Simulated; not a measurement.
GaS in space group P6_3/mmc (No. 194; Ga on 4f, S on 4f) at seven volumes, plane-wave PAW r²SCAN+D4, shape and atoms relaxed at each. One row is withheld.

```tsv
V (Å³/atom)	P (GPa)	gap on the k-mesh (eV)
19.684	4.40	1.50
20.333	2.48	1.67
20.982	1.03	1.80
21.631	0.00	1.93
22.280	-0.67	2.07
22.929	-1.03	2.21
23.577	?	?
```

Q: Fit the shown pressures and predict the withheld one.

A: P = (3/2)B₀(x^(7/2) − x^(5/2))[1 + (3/4)(B′ − 4)(x − 1)] with x = (V₀/V)^(2/3). Least squares on the six rows gives V₀ = 21.648 Å³/atom, B₀ = 27.1 GPa, B′ = 12.54. At V = 23.577, x = 0.9447 and P = -1.26 GPa. The run itself gave -1.16 GPa.

Q: Do the same for the gap.

A: A parabola in y = ln(V/V₀) gives E_g = 1.94 + (4.6)y + (0)y² eV; at y = 0.0854 that is 2.33 eV. The run gave 2.35 eV.

The r²SCAN+D4 relaxation kept the symmetry of its start; phonons on a q-mesh show no instability. Spin–orbit coupling is left out wherever it is not named.

Potentials: the later of the program's two PAW sets.
